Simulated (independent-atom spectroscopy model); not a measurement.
Calculated for a thin film: kinematic factor at the mean atomic weight, Rutherford cross section in the laboratory frame with L'Ecuyer screening, area = atoms × cross section. Energy loss, isotope splitting and nuclear resonances are left out, resolution is ideal, and atoms about as light as the ion give no peak. Conditions: 1.5 MeV ⁴He ions, scattering angle 170°.

Problem. Which composition gives this spectrum?

```csv
energy (keV),relative intensity
1205,15.0
1364,44.7
1381,100.0
```

In this model the signal per atom, relative to the largest, is 0.174 for the peak at 1205, 0.782 for the peak at 1364, 1.00 for the peak at 1381.

A. ErGe₂Ir
B. Er₄Ge₆Ir₇
C. Er₂Ge₂Ir₇
D. ErGeIr

Solution. B. Assignments: 1205 Ge, 1364 Er, 1381 Ir. Intensity over signal per atom gives Ge 15.0/0.174 ≈ 86, Er 44.7/0.782 ≈ 57, Ir 100.0/1.00 ≈ 100, in the ratio 6 : 4 : 7.
